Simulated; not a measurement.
In plane-wave PAW r²SCAN, NiSb in the hexagonal phase (P6_3/mmc; Ni on 4f, Sb on 2a, Sb on 2d) relaxes to a = 3.905 Å, c = 10.621 Å. Sb on 2a has 6 nearest neighbours from 2.64 Å (octahedral). Its formation energy from the elements is -0.063 eV/atom, with no fitted shifts.

Electronic character: metallic (no gap). The magnetic state found is non-magnetic (starting moments vanished).

The bulk modulus is 106 GPa.

A made-up cell: these elements were put on the sites of a structure type; the Crystallography Open Database files this formula in space group No. 194, but the cells were not matched. Its standing as an ambient phase is unchecked. The cell was relaxed with r²SCAN under the symmetry of its start; whether a distortion lowers the energy is not shown. The workflow began spin-polarised and lost its moments. The references are the lowest solids computed at this level, not always the standard phases. Scalar-relativistic: spin–orbit coupling is off unless named, which matters more the heavier the elements.

Potentials: the later of the program's two PAW sets.
